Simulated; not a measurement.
Pr: computed property card

Pr:
```
Pr
1.0
   -2.08561     2.08561     2.08561
    2.08561    -2.08561     2.08561
    2.08561     2.08561    -2.08561
Pr
1
Direct
  0.00000   0.00000   0.00000
```
Starting moments (μB, in the order of the atoms Pr): 2.9.

Space group Im-3m (No. 229), bcc (W type); conventional cell a = b = c = 4.171 Å, α = β = γ = 90.00°.

Method: r²SCAN+D4 (plane waves, PAW). The cell and atoms are relaxed at this level. Other levels are named where they apply.

Cell and energy:

- Volume per atom = 36.29 Å³
- Density = 6.45 g/cm³

Electronic structure:

Electronic character: metallic (no gap)
Density of states at the Fermi level: 3.3 states/eV per atom (mean over ±0.08 eV)

Magnetism:

* **Magnetic order**: ferromagnetic
* **Net moment**: 2.86 μB per atom

The workflow started from an entry of the Crystallography Open Database (COD), which files this formula under 3 space groups. It is not the phase usual at ambient conditions (space group No. 194). The r²SCAN+D4 relaxation kept the symmetry of its start; its stability against distortions is not shown here. The final state is ferromagnetic, the only order run, not a proven ground state. The cell computed holds one magnetic atom, so no antiferromagnetic order was within reach. The volume moved by 31 % from the start of the relaxation. Caveat: open 4f shells can settle in a state that is not the lowest. Other orbital occupations within this spin state were not tried. No Hubbard U is applied. The pairwise dispersion correction was not fitted to metals. Scalar-relativistic: spin–orbit coupling is off unless named, which matters more the heavier the elements.

Potentials: the later of the program's two PAW sets.
